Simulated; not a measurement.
Values for one crystal, relaxed and computed with plane-wave PAW PBE; other levels are named.

- Volume per atom = 11.67 Å³
- Band gap = 2.13 eV (indirect)
- Smallest direct gap on the standard path = 2.43 eV
- Formation energy from the elements (no fitted shifts) = -3.03 eV/atom
- Valence-band maximum = on the Γ–X line, 86 % of the way from Γ
- Conduction-band minimum = at Γ

**Question.** Pick the material that matches.
A) TiO2, anatase
B) ZrO2, P2_1/c (Zr on 4e, O on 4e, O on 4e)
C) InSe, P6_3/mmc (In on 4f, Se on 4f)
D) La2O3, La2O3 or Ni2Al3 type

**Answer.** A, TiO2, anatase

Space group I4_1/amd (anatase). Symmetry was held in the PBE relaxation. The run is not spin-polarised. The references are the lowest solids computed at this level, not always the standard phases (solids in place of the gases).

Potentials: the earlier of the program's two PAW sets.
